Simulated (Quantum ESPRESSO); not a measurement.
```
CELL_PARAMETERS angstrom
      3.83729     0.00000     0.00000
      0.00000     3.83729     0.00000
      0.00000     0.00000     8.27881
ATOMIC_POSITIONS crystal
  Ca 0.00000 0.50000 0.15195
  Ca 0.50000 0.00000 0.84805
  H  0.50000 0.50000 0.00000
  H  0.00000 0.00000 0.00000
  Br 0.00000 0.50000 0.68084
  Br 0.50000 0.00000 0.31916
```
The cell was made here from a computed Materials Project entry: Ca1 and its equivalents moved by 0.04 Å along (0.00, 0.00, -1.00), space group kept. The parent is CaHBr in P4/nmm; whether this form has been observed was not checked. Stability against distortions was not tested. The layers lie 3.0 Å apart; this gap hangs on dispersion, and neither it nor the stacking was checked against the measured crystal.

A lattice sum over point charges, one formal value an element (Ca +2, H -1, Br -1), with no Sternheimer factor, costs far less than a self-consistent run. Taken along the main axis of each site's self-consistent tensor, it gives:

| site | V along that axis, point charges (a.u.) |
|---|---|
| Ca (atoms 1, 2) | -0.002 |
| Br (atoms 5, 6) | -0.009 |

Question: How do the values of a PBE PAW density (pw.x of a modified build of Quantum ESPRESSO, JTH datasets) with the all-electron reconstruction of Petrilli and co-workers compare?

Answer: 
```tsv
site	Vzz, PAW (a.u.)	PAW over point charges
Ca	0.149	–
Br	-0.309	33
```
  Cores are frozen. Against all-electron runs on small test molecules, this scheme's |Vzz| missed by −5 % on Br. Ca had no test against all-electron runs.
